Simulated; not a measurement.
**CmF2 (fluorite structure)**

Level of theory: DFT, PBEsol, scalar-relativistic, collinear spin; plane waves to 420 eV with PAW datasets, Γ-centred 10×10×10 mesh, 0.05 eV Gaussian smearing; PAW files: the program's generated set soft_2.

```
Cm F
1.0
     0.00000    2.86264    2.86264
     2.86264    0.00000    2.86264
     2.86264    2.86264    0.00000
Cm F
1 2
Direct
  0.00000 0.00000 0.00000
  0.25000 0.25000 0.25000
  0.75000 0.75000 0.75000
```

The structure was built from a prototype; whether the compound forms in it isn't claimed.

Magnetic state: ferromagnetic, site spin moments Cm 6.01 μB.

The run above is the reference. The same cell was run again with other input settings; several of them aren't fit for production, so the rows show the settings' effect and aren't properties of the material.

| keys changed | outcome | ΔE (meV/atom) | P (GPa) | gap on the mesh (eV) | cell moment (μB) | largest force component (eV/Å) | SCF iterations | rough core-seconds | new warnings |
| --- | --- | --- | --- | --- | --- | --- | --- | --- | --- |
| none (reference) | converged | 0.0 | 0.0 | metal | 6.13 | 0.000 | – | – | – |

ΔE is the energy with the smearing extrapolated to zero. It is left out where the change alters the Hamiltonian or the spin treatment. The varied runs start from atomic densities (corrected by the program's trained start where that serves), with the default search for lower states unless a row changes it, while the reference went on from a saved state, so a magnet may end in another state whatever the setting.

**Question.** What happens with these changes: kpoints.mp_grid.grid: [10, 10, 10] → [15, 15, 15]?

**Answer.** outcome converged, ΔE (meV/atom) -0.1, P (GPa) 0.1, gap on the mesh (eV) metal, cell moment (μB) 6.15, largest force component (eV/Å) 0.000, SCF iterations 13, rough core-seconds 24.

**Question.** What happens with these changes: hamiltonian.hubbard: {"sites": [{"species": "Cm", "l": "f", "u_eff": 5.0}], "double_counting": "fll"}; crystal.symmetry: {"detect": false}?

**Answer.** outcome converged, P (GPa) 2.1, gap on the mesh (eV) metal, cell moment (μB) 7.88, largest force component (eV/Å) 0.000, SCF iterations 15, rough core-seconds 220, new warnings filled band counts differ across k points.

Of the reference: Semilocal functionals without a Hubbard U often give a metal, as here, for f-electron compounds that are insulators. Spin–orbit coupling, which matters for such heavy elements, is left out. Site moments are of spin, integrated over atomic spheres. No antiparallel order was tried.

The state of the open shells isn't shown to be the lowest.
